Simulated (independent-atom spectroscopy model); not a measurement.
## Simulated characterisation of NdMn₂Si₂

Density 6.071 g/cm³ (from a cell in the Crystallography Open Database); formula mass 310 g/mol; mass fractions Nd 46.5 %, Mn 35.4 %, Si 18.1 %.

**Electron-excited X-ray lines.** Simulated for a thin foil from relativistic binary-encounter-Bethe cross sections with tabulated yields, Coster-Kronig feeding and branching; no absorption or detector response. Only a fixed set of main lines is modelled (Kα, Kβ; from Sc Lℓ, Lη, Lα, Lβ1-4,6,15, Lγ1-3; from Gd Mα and Mβ, which are rough), and Siegbahn partners within 80 eV are merged at their weighted mean. Lines under 0.5 % are left out.

Conditions: 100 keV beam, spectrum up to 40 keV.

Peaks as energy (keV) (assignment, relative intensity): 0.556 (Mn Lℓ, 9.5), 0.568 (Mn Lη, 2.8), 0.637 (Mn Lα1,2, 70.8), 0.648 (Mn Lβ1, 21.9), 0.720 (Mn Lβ3,4, 4.3), 1.740 (Si Kα1,2, 91.0), 1.836 (Si Kβ1,3, 2.5), 4.633 (Nd Lℓ, 1.8), 5.146 (Nd Lη, 0.55), 5.228 (Nd Lα1,2, 46.4), 5.722 (Nd Lβ1, 20.2), 5.723 (Nd Lβ4, 3.0), 5.829 (Nd Lβ3, 4.5), 5.895 (Mn Kα1,2, 100.0), 6.090 (Nd Lβ2,15, 7.6), 6.490 (Mn Kβ1,3, 13.4), 6.604 (Nd Lγ1, 3.4), 6.894 (Nd Lγ2,3, 1.8), 36.847 (Nd Kα2, 1.5), 37.361 (Nd Kα1, 2.7).

**Electron mean free paths.** Computed with TPP-2M (inelastic) and free-atom Dirac partial waves (elastic, transport); the effective attenuation length for overlayers is L = λ(1 − 0.738 ω) with albedo ω = λ/(λ + λ_tr). The TPP-2M gap parameter is set to 0, which shortens the paths if the solid is an insulator. Both formulas are extrapolated above 2 keV.

TPP-2M valence count per formula unit: 31; free-electron plasmon energy 22.4 eV.

```
energy (eV)  inelastic λ (nm)  elastic (nm)  transport (nm)  albedo  attenuation length (nm)
        156             0.572         0.313           0.978   0.369                    0.416
        200             0.644         0.351            1.13   0.364                    0.471
        300             0.811         0.433            1.55   0.343                    0.606
        393             0.963         0.501            2.03   0.322                    0.734
       1000              1.87         0.846            5.68   0.248                     1.53
       1200              2.15         0.943            7.18   0.230                     1.78
       3000              4.44          1.67            25.0   0.151                     3.95
       5000              6.76          2.35            53.1   0.113                     6.19
```

**X-ray optical constants.** With n = 1 − δ + iβ, δ and β are computed by summing Henke factors over the formula unit; they are rough near edges. The attenuation length counts photoabsorption alone, and no critical angle is given where β exceeds 0.3 δ.

| hν (eV) | δ | β | attenuation length (μm) | critical angle (°) |
| --- | --- | --- | --- | --- |
| 277 | 8.285e-03 | 3.350e-03 | 0.106 | – |
| 288 | 7.714e-03 | 3.035e-03 | 0.113 | – |
| 392.4 | 4.353e-03 | 1.379e-03 | 0.182 | – |
| 676.8 | 1.365e-03 | 7.914e-04 | 0.184 | – |
| 748 | 1.244e-03 | 5.836e-04 | 0.226 | – |
| 6403.8 | 2.386e-05 | 2.462e-06 | 6.26 | 0.396 |
| 9251.7 | 1.301e-05 | 1.345e-06 | 7.93 | 0.292 |
| 12398.4 | 7.344e-06 | 4.583e-07 | 17.4 | 0.220 |
| 20800 | 2.599e-06 | 6.483e-08 | 73.2 | 0.131 |
| 24200 | 1.915e-06 | 3.633e-08 | 112 | 0.112 |

The total electron density is 1.63 per Å³.

**Photoelectron survey.** Peak areas are calculated for a homogeneous solid (computed cross sections, dipole angular factors, TPP-2M paths, tabulated binding energies of the elements, no chemical shifts). The TPP-2M gap parameter is set to 0, which shortens the paths if the solid is an insulator. Listed are full shells bound by more than 14 eV, with kinetic energy above 150 eV and area above 1 % of the strongest (a doublet is listed only if both partners pass the cuts on binding and kinetic energy, and then whole if its stronger partner passes 1 %); Auger lines and the 2s levels of N, O and F are left out, and shallow levels are bands in real solids.

Conditions: photon energy 1486.7 eV, 60° between source and analyser.

```
binding energy (eV)  assignment  relative intensity
               21.1       Nd 5p                 4.6
               37.5       Nd 5s                 1.6
               47.2       Mn 3p                17.8
               82.3       Mn 3s                 8.6
               99.2    Si 2p3/2                 6.4
               99.8    Si 2p1/2                 3.3
              120.5       Nd 4d                48.4
              149.7       Si 2s                11.8
              224.6    Nd 4p3/2                19.1
              243.3    Nd 4p1/2                 9.0
              319.2       Nd 4s                 7.5
              638.7    Mn 2p3/2                75.2
              649.9    Mn 2p1/2                38.5
              769.1       Mn 2s                32.9
              980.4    Nd 3d5/2               100.0
             1003.3    Nd 3d3/2                66.8
```
